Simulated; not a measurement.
Given:

ZrO$_{2}$:
```cif
data_O8Zr4
_chemical_formula_sum 'Zr4 O8'
_space_group_name_H-M_alt 'P 1'
_space_group_IT_number 1
_cell_length_a 5.18927
_cell_length_b 5.24175
_cell_length_c 5.37909
_cell_angle_alpha 90.000
_cell_angle_beta 99.673
_cell_angle_gamma 90.000
loop_
_space_group_symop_operation_xyz
  'x, y, z'
loop_
_atom_site_label
_atom_site_type_symbol
_atom_site_fract_x
_atom_site_fract_y
_atom_site_fract_z
_atom_site_occupancy
Zr1 Zr 0.72429 0.95615 0.78985 1
Zr2 Zr 0.27571 0.04385 0.21015 1
Zr3 Zr 0.27571 0.45615 0.71015 1
Zr4 Zr 0.72429 0.54385 0.28985 1
O1 O 0.06488 0.17384 0.85019 1
O2 O 0.93512 0.82616 0.14981 1
O3 O 0.93512 0.67384 0.64981 1
O4 O 0.06488 0.32616 0.35019 1
O5 O 0.54892 0.25674 0.02471 1
O6 O 0.45108 0.74326 0.97529 1
O7 O 0.45108 0.75674 0.47529 1
O8 O 0.54892 0.24326 0.52471 1
```

This is the PBE-relaxed structure.

**Question.** All from PBE in a plane-wave PAW code, unless another level is named. Predict the band gap.

**Answer.** 3.66 eV (indirect).

**Question.** And the smallest direct gap on the standard path?

**Answer.** 3.72 eV.

**Question.** What about the formation energy from the elements (no fitted shifts)?

**Answer.** -3.40 eV/atom.

**Question.** Give the valence-band maximum.

**Answer.** at Γ.

Space group P2_1/c. Symmetry was held in the PBE relaxation. The run is not spin-polarised. The references are the lowest solids computed at this level, not always the standard phases (solids in place of the gases). Scalar-relativistic: spin–orbit coupling is off unless named, which matters more the heavier the elements.

Potentials: the earlier of the program's two PAW sets.
